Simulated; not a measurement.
A starting guess for ZnS:

```
CELL_PARAMETERS angstrom
      3.82270     0.00000     0.00000
     -1.91135     3.31056     0.00000
      0.00000     0.00000     6.26070
ATOMIC_POSITIONS crystal
  Zn 0.66667 0.33333 0.00000
  Zn 0.33333 0.66667 0.50000
  S  0.66667 0.33333 0.62520
  S  0.33333 0.66667 0.12520
```

Q: What pressure and largest force component does PBE in a plane-wave PAW code find here?

A: 1.4 GPa and 0.01 eV/Å.

Q: Cell and atoms are relaxed under the start's symmetry. What changes?

A: The volume grows by 1.9 % and the energy changes by -2 meV/atom; space group P6_3mc. Structure at the end of this first relaxation, on a coarse k-mesh:
```
CELL_PARAMETERS angstrom
      3.84483     0.00000     0.00000
     -1.92241     3.32972     0.00000
      0.00000     0.00000     6.30491
ATOMIC_POSITIONS crystal
  Zn 0.66667 0.33333 0.99984
  Zn 0.33333 0.66667 0.49984
  S  0.66667 0.33333 0.62536
  S  0.33333 0.66667 0.12536
```

Symmetry was held in the PBE relaxation.

Potentials: the later of the program's two PAW sets.
